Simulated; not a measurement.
CrCuO2 (delafossite type, space group R-3m)

```xyz
4
Lattice="1.4819 0.8556 5.6401 -1.4819 0.8556 5.6401 0.0000 -1.7111 5.6401" Properties=species:S:1:pos:R:3 pbc="T T T"
Cu     0.0000     0.0000     0.0000
Cr     0.0000     0.0000     8.4602
O      0.0000     0.0000     1.8295
O      0.0000     0.0000    15.0910
```

In each cell atom 3 (O, nearest neighbour Cu at 1.829 Å; its periodic images, 3.0 Å or more away, move with it) moves by s·(0.707, 0.707, 0.000) (along Cartesian [110]), the rest being held.

All values below come from PBEsol (plane waves to 420 eV, PAW, scalar-relativistic). k mesh 10×10×10 (Γ-centred), Fermi-Dirac smearing 0.05 eV. The energy includes the smearing's −TS. As the smearing reaches across the gap at some points, energies and forces of such displacements shift with the k mesh and the smearing. CrCuO2 is run spin-polarised and with no Hubbard U. CrCuO2 was relaxed with its symmetry unable to fall. Relaxed CrCuO2 ends ferromagnetic. Other magnetic orders were not checked, so this need not be the ground state. ΔE is measured from the undisplaced structure.

The scan covers s from -0.550 to 0.550 Å in 11 points.

**Question.** Is this a single well or a double well?

**Answer.** A single well with its minimum at or next to zero displacement.

**Question.** Is the energy the same for displacements of ±0.550 Å, and if not, which side lies higher?

**Answer.** Not even: the negative side lies higher at ±0.550 Å. With its periodic images moving along, the atom's site symmetry in this cell is 3m.

**Question.** What force acts on the atom along the line at s = -0.550 Å?

**Answer.** 9.52 eV/Å.

**Question.** What is the energy change at s = 0.550 Å?

**Answer.** 1234 meV/cell.

**Question.** What is the force constant k = d²E/ds² of this move at s = 0?

**Answer.** 11.0 eV/Å².

(For displaced atoms, the force is minus the slope of the energy, and its curvature is a force constant, which sets phonon frequencies.)
